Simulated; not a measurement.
Consider the following.

AgSnF6:
```xyz
8
Lattice="-0.1066 -2.6083 -4.9920 2.6292 -4.5219 0.0000 -2.5205 -4.5219 0.0000" Properties=species:S:1:pos:R:3 pbc="T T T"
Ag     0.0000     0.0000     0.0000
Sn     0.0010    -5.8261    -2.4960
F     -0.7513    -7.2248    -1.3932
F      0.7534    -4.4274    -3.5988
F      0.8535    -7.1936    -3.6833
F     -0.8514    -4.4586    -1.3088
F     -1.6217    -5.8258    -3.6669
F      1.6238    -5.8263    -1.3251
```
The run started spin-polarised and ended ferromagnetic.

This is the r²SCAN-relaxed structure. x, y and z are the axes in which the lattice vectors are written.

### Question
All from plane-wave PAW r²SCAN, unless another level is named. Give the electron effective mass.

### Answer
2.9, 4.6, 12 mₑ (principal values).

### Question
Predict the band gap.

### Answer
0.89 eV (indirect).

### Question
And the smallest direct gap on the standard path?

### Answer
1.01 eV.

### Question
Predict the valence-band maximum.

### Answer
at Γ.

### Question
Predict the conduction-band minimum.

### Answer
off the standard path, at k = (0.490, 0.135, -0.208).

Space group P-1. The workflow started from a Materials Project entry (that database holds measured and hypothetical structures alike); the Crystallography Open Database files this formula in space group No. 2, but the cells were not matched. Its standing as an ambient phase is unchecked. The r²SCAN relaxation kept the symmetry of its start; whether a distortion lowers the energy is not shown. Spin order of the final state: ferromagnetic, chosen from 3 collinear starts compared on coarse meshes (ties went to the first, and starts can fall back to one state), not a proven ground state: the two antiferromagnetic doubled cells were practically tied with it, one marginally lower, and had gaps of about 1.0 eV on their coarse meshes, against 0.91 eV for the ferromagnet on its own. Other orbital occupations within this spin state were not tried. No Hubbard U is applied. Scalar-relativistic: spin–orbit coupling is off unless named, which matters more the heavier the elements.

Potentials: the later of the program's two PAW sets.
